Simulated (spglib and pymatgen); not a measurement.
```cif
data_As4Ca2Ru4
_chemical_formula_sum 'Ca2 As4 Ru4'
_space_group_name_H-M_alt 'I4/mmm'
_space_group_IT_number 139
_space_group_name_Hall '-I 4 2'
_cell_length_a 4.18151
_cell_length_b 4.18151
_cell_length_c 10.40891
_cell_angle_alpha 90.000
_cell_angle_beta 90.000
_cell_angle_gamma 90.000
loop_
_atom_site_label
_atom_site_type_symbol
_atom_site_symmetry_multiplicity
_atom_site_Wyckoff_symbol
_atom_site_fract_x
_atom_site_fract_y
_atom_site_fract_z
_atom_site_occupancy
Ca1 Ca 2 a 0.00000 0.00000 0.00000 1
As1 As 4 e 0.00000 0.00000 0.36594 1
Ru1 Ru 4 d 0.00000 0.50000 0.25000 1
```

Question: List the strongest reflections for Cu Kα radiation (λ = 1.54184 Å).

Answer: Simulated powder pattern, Cu Kα, λ = 1.54184 Å (kinematic, ideal powder, no thermal factors, no anomalous dispersion; the 30 strongest lines at most, above 1 %, up to 2θ = 90°):

```
2θ (°)  I/Imax (%)    hkl
------  ----------  -----
17.04           92  (002)
22.92           20  (101)
33.56           59  (103)
34.47          4.7  (004)
34.90          100  (112)
43.27           82  (200)
46.49           81  (114)
46.83           27  (202)
48.87          9.4  (105)
49.52          5.3  (211)
52.77          1.8  (006)
55.85           26  (213)
56.46          3.9  (204)
62.02           30  (116)
62.86           26  (220)
65.65          9.5  (222)
66.77          3.0  (107)
67.30          6.8  (215)
70.54          2.9  (206)
72.67          7.7  (008)
73.18          5.7  (303)
73.70          1.6  (224)
73.96           20  (312)
81.68           31  (314)
82.96          3.4  (217)
83.46          1.9  (305)
83.96          1.3  (321)
86.49          1.8  (226)
88.51           19  (208)
89.00          6.9  (323)
```

Coordinates from mp-5610 of the Materials Project (computed, not measured). Worked out with spglib and pymatgen to 0.01 Å.
